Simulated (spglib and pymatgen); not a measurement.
```cif
data_ClLi3O
_chemical_formula_sum 'Li3 Cl1 O1'
_space_group_name_H-M_alt 'Pm-3m'
_space_group_IT_number 221
_space_group_name_Hall '-P 4 2 3'
_cell_length_a 3.90834
_cell_length_b 3.90834
_cell_length_c 3.90834
_cell_angle_alpha 90.000
_cell_angle_beta 90.000
_cell_angle_gamma 90.000
loop_
_atom_site_label
_atom_site_type_symbol
_atom_site_symmetry_multiplicity
_atom_site_Wyckoff_symbol
_atom_site_fract_x
_atom_site_fract_y
_atom_site_fract_z
_atom_site_occupancy
Li1 Li 3 c 0.00000 0.50000 0.50000 1
Cl1 Cl 1 a 0.00000 0.00000 0.00000 1
O1 O 1 b 0.50000 0.50000 0.50000 1
```

Question: What layers does a cut along (001) meet, and what is the surface unit cell?

Answer: Surface mesh 3.908 Å × 3.908 Å, angle 90.0°, area 15.28 Å². The stacking repeats (up to a lateral shift) every 3.908 Å. Layers (atoms within 0.1 Å grouped), per mesh:

```
layer  height (Å)  atoms  gap to next (Å)
-----  ----------  -----  ---------------
1            0.00  Li2 O             1.95
2            1.95  Cl Li             1.95
```

Coordinates from mp-985585 of the Materials Project (computed, not measured). By spglib and pymatgen, symprec 0.01 Å.
